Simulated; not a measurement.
**A decomposition energy, worked out: BaB**

All numbers below come from an electronic-structure code, DFT PBE, scalar-relativistic, plane waves, PAW. Settings: cutoff 420 eV, Γ-centred meshes spaced at most about 0.3 Å⁻¹, and about 0.25 Å⁻¹ or finer for metals (2π included), Gaussian smearing. No spin polarisation.

Formation energies are uncorrected and refer to the elements' standard structures at the same level.

Temperature and zero-point effects are left out.

A trial structure of BaB (reached from: random cell; relaxed: space group R-3m (No. 166), a = 5.061 Å, c = 16.741 Å) has a formation energy of 0.270 eV/atom. It holds B–B pairs (shortest 1.55 Å). At its composition the lowest mixture among the elements and 1 reference phase computed alike (others may be missing) consists of these:

```tsv
phase	source	ΔE_f (eV/atom)
Ba (solid)	element	-0.001
BaB6 (Pm-3m)	Materials Project	-0.432
```

The lowest database cell of Ba (-0.001) lies slightly below the reference, hence the non-zero entry.

**Question.** Write the balanced decomposition and find its energy per atom, per formula unit and per mole of formula units.

**Answer.** Balancing Ba and B gives 6 BaB → 5 Ba + BaB6. The left side holds 12 atoms, and the products take 5/12 (Ba) and 7/12 (BaB6) of them. The mixture therefore lies at 5/12 × (-0.001) + 7/12 × (-0.432) = -0.252 eV/atom. The reaction energy is -0.252 − (0.270) = -0.522 eV/atom. Times 2 atoms that is -1.044 eV per BaB, and times 96.485 it is -101 kJ per mole of BaB. Decomposition is downhill, so the trial structure is unstable against this mixture.
